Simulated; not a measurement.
Geometry optimisation: input, command and trajectory.

```yaml
crystal:
  lattice:
    - [2.9034184482, 1.6762894227, 6.7131542929]
    - [-2.9034184482, 1.6762894227, 6.7131542929]
    - [0.0, -3.3525788453, 6.7131542929]
  atoms:
    - { symbol: Cs, position: [0.0, 0.0, 0.0] }
    - { symbol: Cs, position: [0.5, 0.5, 0.5] }
    - { symbol: As, position: [0.25, 0.25, 0.25] }
    - { symbol: As, position: [0.75, 0.75, 0.75] }
    - { symbol: O, position: [0.512, 0.988, 0.25] }
    - { symbol: O, position: [0.25, 0.512, 0.988] }
    - { symbol: O, position: [0.988, 0.25, 0.512] }
    - { symbol: O, position: [0.488, 0.012, 0.75] }
    - { symbol: O, position: [0.75, 0.488, 0.012] }
    - { symbol: O, position: [0.012, 0.75, 0.488] }
basis:
  ecutwfc: 420
kpoints:
  mp_grid: { grid: [6, 6, 6] }
hamiltonian:
  xc: pbe
scf:
  occupations: { method: gaussian, width: 0.1 }
  lower_state_search: "off"
output:
  forces: true
  stress: true
  eigenvalues: true
relax:
  adjacent_minimum: "off"
  f_tol: 0.04
  max_steps: 70
  cell: { stress_tol: 0.4 }
```

```bash
dft run input.yaml --threads 1 --pin off --max-ram 2560MiB --backend cpu --events-out ev --progress --plain --runs-dir out
```

The calculation used DFT PBE, scalar-relativistic, plane waves, PAW.

Of 10 frames 10 are shown, positions in Å and forces in eV/Å; the SCF threshold varies from step to step. Steps run on the plane waves of an earlier cell, with a Pulay correction in the pressure. The basis is chosen afresh for the last frame, the zero of the energies, and at times for earlier ones too; energy and pressure step there, also at an unchanged geometry. Here that happened at steps 6 (-42 meV/atom, 2.1 GPa), 10 (-10 meV/atom, 0.1 GPa); the frames before carry an error of that size.

```xyz
10
Lattice="2.9034 1.6763 6.7132 -2.9034 1.6763 6.7132 0.0000 -3.3526 6.7132" Properties=species:S:1:pos:R:3:forces:R:3 pbc="T T T" step=1 free_energy_over_end_meV_per_atom=461.22 pressure_GPa=28.71
Cs    0.0000    0.0000    0.0000    0.0000    0.0000    0.0000
Cs    0.0000    0.0000   10.0697    0.0000    0.0000    0.0000
As    0.0000    0.0000    5.0349    0.0000    0.0000    0.0000
As    0.0000    0.0000   15.1046    0.0000    0.0000    0.0000
O    -1.3820    1.6763   11.7480    7.2847    0.0000    0.0000
O    -0.7607   -2.0350   11.7480   -3.6423    6.3087    0.0000
O     2.1427    0.3587   11.7480   -3.6423   -6.3087    0.0000
O     1.3820   -1.6763    8.3914   -7.2847    0.0000    0.0000
O     0.7607    2.0350    8.3914    3.6423   -6.3087    0.0000
O    -2.1427   -0.3587    8.3914    3.6423    6.3087    0.0000
10
Lattice="3.0447 1.7579 6.9418 -3.0447 1.7579 6.9418 0.0000 -3.5158 6.9418" Properties=species:S:1:pos:R:3:forces:R:3 pbc="T T T" step=2 free_energy_over_end_meV_per_atom=146.63 pressure_GPa=10.86
Cs    0.0000    0.0000    0.0000    0.0000    0.0000    0.0000
Cs    0.0000    0.0000   10.4126    0.0000    0.0000    0.0000
As    0.0000    0.0000    5.2063    0.0000    0.0000    0.0000
As    0.0000    0.0000   15.6190    0.0000    0.0000    0.0000
O    -1.4571    1.7579   12.1481    2.9102    0.0000    0.0000
O    -0.7938   -2.1408   12.1481   -1.4551    2.5203    0.0000
O     2.2509    0.3829   12.1481   -1.4551   -2.5203    0.0000
O     1.4571   -1.7579    8.6772   -2.9102    0.0000    0.0000
O     0.7938    2.1408    8.6772    1.4551   -2.5203    0.0000
O    -2.2509   -0.3829    8.6772    1.4551    2.5203    0.0000
10
Lattice="3.1401 1.8129 7.0832 -3.1401 1.8129 7.0832 0.0000 -3.6258 7.0832" Properties=species:S:1:pos:R:3:forces:R:3 pbc="T T T" step=3 free_energy_over_end_meV_per_atom=69.17 pressure_GPa=2.48
Cs    0.0000    0.0000    0.0000    0.0000    0.0000    0.0000
Cs    0.0000    0.0000   10.6248    0.0000    0.0000    0.0000
As    0.0000    0.0000    5.3124    0.0000    0.0000    0.0000
As    0.0000    0.0000   15.9373    0.0000    0.0000    0.0000
O    -1.5050    1.8129   12.3956    0.6678    0.0000    0.0000
O    -0.8175   -2.2098   12.3956   -0.3339    0.5783    0.0000
O     2.3225    0.3969   12.3956   -0.3339   -0.5783    0.0000
O     1.5050   -1.8129    8.8540   -0.6678    0.0000    0.0000
O     0.8175    2.2098    8.8540    0.3339   -0.5783    0.0000
O    -2.3225   -0.3969    8.8540    0.3339    0.5783    0.0000
10
Lattice="3.1832 1.8378 7.0584 -3.1832 1.8378 7.0584 0.0000 -3.6757 7.0584" Properties=species:S:1:pos:R:3:forces:R:3 pbc="T T T" step=4 free_energy_over_end_meV_per_atom=63.89 pressure_GPa=0.30
Cs    0.0000    0.0000    0.0000    0.0000    0.0000    0.0000
Cs    0.0000    0.0000   10.5876    0.0000    0.0000    0.0000
As    0.0000    0.0000    5.2938    0.0000    0.0000    0.0000
As    0.0000    0.0000   15.8814    0.0000    0.0000    0.0000
O    -1.5336    1.8378   12.3522    0.1147    0.0000    0.0000
O    -0.8248   -2.2471   12.3522   -0.0574    0.0994    0.0000
O     2.3584    0.4093   12.3522   -0.0574   -0.0994    0.0000
O     1.5336   -1.8378    8.8230   -0.1147    0.0000    0.0000
O     0.8248    2.2471    8.8230    0.0574   -0.0994    0.0000
O    -2.3584   -0.4093    8.8230    0.0574    0.0994    0.0000
10
Lattice="3.1930 1.8435 7.0219 -3.1930 1.8435 7.0219 0.0000 -3.6869 7.0219" Properties=species:S:1:pos:R:3:forces:R:3 pbc="T T T" step=5 free_energy_over_end_meV_per_atom=63.70 pressure_GPa=-0.01
Cs    0.0000    0.0000    0.0000    0.0000    0.0000    0.0000
Cs    0.0000    0.0000   10.5328    0.0000    0.0000    0.0000
As    0.0000    0.0000    5.2664    0.0000    0.0000    0.0000
As    0.0000    0.0000   15.7993    0.0000    0.0000    0.0000
O    -1.5405    1.8435   12.2883    0.0075    0.0000    0.0000
O    -0.8262   -2.2559   12.2883   -0.0038    0.0065    0.0000
O     2.3668    0.4124   12.2883   -0.0038   -0.0065    0.0000
O     1.5405   -1.8435    8.7774   -0.0075    0.0000    0.0000
O     0.8262    2.2559    8.7774    0.0038   -0.0065    0.0000
O    -2.3668   -0.4124    8.7774    0.0038    0.0065    0.0000
10
Lattice="3.1930 1.8435 7.0219 -3.1930 1.8435 7.0219 0.0000 -3.6869 7.0219" Properties=species:S:1:pos:R:3:forces:R:3 pbc="T T T" step=6 free_energy_over_end_meV_per_atom=21.30 pressure_GPa=2.10
Cs    0.0000    0.0000    0.0000    0.0000    0.0000    0.0000
Cs    0.0000    0.0000   10.5328    0.0000    0.0000    0.0000
As    0.0000    0.0000    5.2664    0.0000    0.0000    0.0000
As    0.0000    0.0000   15.7993    0.0000    0.0000    0.0000
O    -1.5405    1.8435   12.2883   -0.0776    0.0000    0.0000
O    -0.8262   -2.2559   12.2883    0.0388   -0.0672    0.0000
O     2.3668    0.4124   12.2883    0.0388    0.0672    0.0000
O     1.5405   -1.8435    8.7774    0.0776    0.0000    0.0000
O     0.8262    2.2559    8.7774   -0.0388    0.0672    0.0000
O    -2.3668   -0.4124    8.7774   -0.0388   -0.0672    0.0000
10
Lattice="3.2629 1.8839 7.0365 -3.2629 1.8839 7.0365 0.0000 -3.7677 7.0365" Properties=species:S:1:pos:R:3:forces:R:3 pbc="T T T" step=7 free_energy_over_end_meV_per_atom=10.01 pressure_GPa=1.17
Cs    0.0000    0.0000    0.0000    0.0000    0.0000    0.0000
Cs    0.0000    0.0000   10.5547    0.0000    0.0000    0.0000
As    0.0000    0.0000    5.2773    0.0000    0.0000    0.0000
As    0.0000    0.0000   15.8320    0.0000    0.0000    0.0000
O    -1.6101    1.8839   12.3138    0.0065    0.0000    0.0000
O    -0.8264   -2.3363   12.3138   -0.0033    0.0057    0.0000
O     2.4365    0.4524   12.3138   -0.0033   -0.0057    0.0000
O     1.6101   -1.8839    8.7956   -0.0065    0.0000    0.0000
O     0.8264    2.3363    8.7956    0.0033   -0.0057    0.0000
O    -2.4365   -0.4524    8.7956    0.0033    0.0057    0.0000
10
Lattice="3.3375 1.9269 7.0718 -3.3375 1.9269 7.0718 0.0000 -3.8538 7.0718" Properties=species:S:1:pos:R:3:forces:R:3 pbc="T T T" step=8 free_energy_over_end_meV_per_atom=8.43 pressure_GPa=0.33
Cs    0.0000    0.0000    0.0000    0.0000    0.0000    0.0000
Cs    0.0000    0.0000   10.6077    0.0000    0.0000    0.0000
As    0.0000    0.0000    5.3038    0.0000    0.0000    0.0000
As    0.0000    0.0000   15.9115    0.0000    0.0000    0.0000
O    -1.6837    1.9269   12.3756    0.0658    0.0000    0.0000
O    -0.8269   -2.4216   12.3756   -0.0329    0.0570    0.0000
O     2.5106    0.4947   12.3756   -0.0329   -0.0570    0.0000
O     1.6837   -1.9269    8.8397   -0.0658    0.0000    0.0000
O     0.8269    2.4216    8.8397    0.0329   -0.0570    0.0000
O    -2.5106   -0.4947    8.8397    0.0329    0.0570    0.0000
10
Lattice="3.3458 1.9317 7.1277 -3.3458 1.9317 7.1277 0.0000 -3.8634 7.1277" Properties=species:S:1:pos:R:3:forces:R:3 pbc="T T T" step=9 free_energy_over_end_meV_per_atom=9.54 pressure_GPa=0.06
Cs    0.0000    0.0000    0.0000    0.0000    0.0000    0.0000
Cs    0.0000    0.0000   10.6915    0.0000    0.0000    0.0000
As    0.0000    0.0000    5.3458    0.0000    0.0000    0.0000
As    0.0000    0.0000   16.0373    0.0000    0.0000    0.0000
O    -1.6902    1.9317   12.4734    0.0108    0.0000    0.0000
O    -0.8278   -2.4296   12.4734   -0.0054    0.0094    0.0000
O     2.5180    0.4979   12.4734   -0.0054   -0.0094    0.0000
O     1.6902   -1.9317    8.9096   -0.0108    0.0000    0.0000
O     0.8278    2.4296    8.9096    0.0054   -0.0094    0.0000
O    -2.5180   -0.4979    8.9096    0.0054    0.0094    0.0000
10
Lattice="3.3458 1.9317 7.1277 -3.3458 1.9317 7.1277 0.0000 -3.8634 7.1277" Properties=species:S:1:pos:R:3:forces:R:3 pbc="T T T" step=10 free_energy_over_end_meV_per_atom=0.00 pressure_GPa=0.15
Cs    0.0000    0.0000    0.0000    0.0000    0.0000    0.0000
Cs    0.0000    0.0000   10.6915    0.0000    0.0000    0.0000
As    0.0000    0.0000    5.3458    0.0000    0.0000    0.0000
As    0.0000    0.0000   16.0373    0.0000    0.0000    0.0000
O    -1.6902    1.9317   12.4734   -0.0032    0.0000    0.0000
O    -0.8278   -2.4296   12.4734    0.0016   -0.0028    0.0000
O     2.5180    0.4979   12.4734    0.0016    0.0028    0.0000
O     1.6902   -1.9317    8.9096    0.0032    0.0000    0.0000
O     0.8278    2.4296    8.9096   -0.0016    0.0028    0.0000
O    -2.5180   -0.4979    8.9096   -0.0016   -0.0028    0.0000
```

The start puts this composition into another compound's structure type, which needn't suit it. The cell swells from 19.6 to 27.6 Å³ an atom, so the end can be far from any stable crystal. At the end the space group is R-3c (tolerance 0.05 Å).

The run took 7.8 min on 1 thread of Arm Neoverse N1, with other jobs on the host, peak memory 0.77 GiB.

